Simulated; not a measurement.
Relaxed CaTiO$_{3}$ (cubic perovskite):

```
CELL_PARAMETERS angstrom
      7.68283     0.00000     0.00000
      3.84142     3.84142     0.00000
      0.00000     0.00000     3.84142
ATOMIC_POSITIONS crystal
  Ca 0.00000 0.00000 0.00000
  Ca 0.50000 0.00000 0.00000
  Ti 0.00000 0.50000 0.50000
  Ti 0.50000 0.50000 0.50000
  O  0.75000 0.50000 0.50000
  O  0.25000 0.50000 0.50000
  O  0.00000 0.50000 0.00000
  O  0.50000 0.50000 0.00000
  O  0.25000 0.00000 0.50000
  O  0.75000 0.00000 0.50000
```

The atoms are displaced by Q × the pattern below (from a DFPT mode at M = (0.5, 0.5, 0.0), largest move 1; Q in Å), at fixed cell. (q is in reciprocal vectors of the primitive cell; the cell shown is doubled to hold the pattern.)

```tsv
atom	x	y	z
O5	0.000	-1.000	0.000
O6	0.000	1.000	0.000
O9	1.000	0.000	0.000
O10	-1.000	0.000	0.000
```

Atoms not listed stay in place.

Computed with PBEsol (plane waves to 420 eV, PAW, scalar-relativistic). k mesh 9×9×9 (Γ-centred), Fermi-Dirac smearing 0.05 eV. Energies are smeared free energies. CaTiO3 is run without spin polarisation. CaTiO3 was relaxed with its symmetry unable to fall. The PAW data are the program's earlier set. This is a high-temperature form of CaTiO3. The zero of ΔE is the undisplaced structure.

```json
[
 {"Q (Å)": "-0.660", "ΔE (meV/cell)": "305"},
 {"Q (Å)": "-0.550", "ΔE (meV/cell)": "-211"},
 {"Q (Å)": "-0.440", "ΔE (meV/cell)": "-376"},
 {"Q (Å)": "-0.330", "ΔE (meV/cell)": "-328"},
 {"Q (Å)": "-0.220", "ΔE (meV/cell)": "withheld"},
 {"Q (Å)": "-0.110", "ΔE (meV/cell)": "-53"},
 {"Q (Å)": "0.000", "ΔE (meV/cell)": "0"},
 {"Q (Å)": "0.110", "ΔE (meV/cell)": "-53"},
 {"Q (Å)": "0.220", "ΔE (meV/cell)": "withheld"},
 {"Q (Å)": "0.330", "ΔE (meV/cell)": "-328"},
 {"Q (Å)": "0.440", "ΔE (meV/cell)": "-376"},
 {"Q (Å)": "0.550", "ΔE (meV/cell)": "-211"},
 {"Q (Å)": "0.660", "ΔE (meV/cell)": "305"}
]
```

Fit an even polynomial form (powers 2, 4, 6) to the given rows and predict ΔE at Q = -0.220.

Least squares on the 11 given rows: ΔE = (-4446)·Q² + (13740)·Q⁴ + (-4430)·Q⁶, in meV/cell with Q in Å; root-mean-square residual 1.1 meV/cell. At -0.220 the fit gives -184 meV/cell; the calculation gives -186 meV/cell, so the interpolation is off by 2 (+1.1 %). The quadratic term alone would give -215 meV/cell: it is negative, as the undisplaced cell is unstable along this move.

(For displaced atoms, the force is minus the slope of the energy, and its curvature is a force constant, which sets phonon frequencies.)
